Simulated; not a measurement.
K$_{2}$S (anti-fluorite)

```
CELL_PARAMETERS angstrom
      0.00000     3.70316     3.70316
      3.70316     0.00000     3.70316
      3.70316     3.70316     0.00000
ATOMIC_POSITIONS crystal
  K  0.75000 0.75000 0.75000
  K  0.25000 0.25000 0.25000
  S  0.00000 0.00000 0.00000
```

The slice is a {110} plane (indices of the conventional cell) through the point (0.000, 0.000, 0.000) (fractional), spanned by u = [100] and v = [1 -1 -1] in vectors of this cell: u (5.24 Å) and v (7.41 Å, at 90° to u). It covers one period; positions are fractions (u, v).

Calculation: r2SCAN (plane waves to 500 eV, PAW, scalar-relativistic). k mesh 8×8×8. Near the nuclei the fields are pseudised (PAW); where an atom keeps semicore shells as valence, they peak there. K2S was relaxed with its symmetry unable to fall.

Question: Sketch the electrostatic potential energy of an electron, from the cell's mean on this plane as a map.

Answer: 
```
|xxxxxx779977665566779977xxxx|
|xxxx4488775522002255778844xx|
|667788885500xxxxxx0055888877|
|9999997722xxxxxxxxxx22779999|
|9999886611xxxxxxxxxx11668899|
|8888776622xxxxxxxxxx22667788|
|888877664400xxxxxx0044667788|
|8888777766441100114466777788|
|8888777777665555556677777788|
|8888887777776666667777778888|
|8888777777665555556677777788|
|8888777766441100114466777788|
|888877664400xxxxxx0044667788|
|8888776622xxxxxxxxxx22667788|
|9999886611xxxxxxxxxx11668899|
|9999997722xxxxxxxxxx22779999|
|667788885500xxxxxx0055888877|
|xxxx4488775522002255778844xx|
|xxxxxx779977665566779977xxxx|
|xxxxxx669988776677889966xxxx|
```
Scale: ten equal steps from -3.00 (start of '0') to 5.61 (end of '9'), in the order '0123456789'. Values: electrostatic potential energy of an electron, from the cell's mean, in eV. The map has 14 points along u (two characters each, u = 0 at the left) and 20 along v (v = 0 in the bottom row). Points within 1 Å of a nucleus are blanked (x), as the pseudised field means little there. Values under -3 eV are set to -3. The zero, the cell's mean, hangs on the PAW cores.
